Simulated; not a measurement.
Problem. Each is relaxed and computed with plane-wave PAW PBEsol. Which is the only metal?
A. B4C, R-3m (B on 18h, B on 18h, C on 6c, C on 3b)
B. LiC6, P6/mmm (Li on 1a, C on 6k)
C. SiC, Pnma (Si on 4c, C on 4c)
D. WO3, P6/mmm (W on 3f, O on 6l, O on 3g)

Solution. B, LiC6, P6/mmm (Li on 1a, C on 6k). LiC6: metal; SiC: gap 2.49 eV (indirect); B4C: gap 1.46 eV (indirect); WO3: gap 0.61 eV (indirect). Typed or built starts, not in the databases checked: SiC, Pnma (Si on 4c, C on 4c). Not the usual ambient phase: SiC, Pnma (Si on 4c, C on 4c). Standing as an ambient phase not checked: LiC6, P6/mmm (Li on 1a, C on 6k); B4C, R-3m (B on 18h, B on 18h, C on 6c, C on 3b); WO3, P6/mmm (W on 3f, O on 6l, O on 3g). All cells were relaxed under the symmetry of their starts (and spin orders); stability against distortions was not tested throughout. Rows with no word on spin ran without spin polarisation. Scalar-relativistic: spin–orbit coupling is off unless named, which matters more the heavier the elements.

Potentials: the later of the program's two PAW sets.
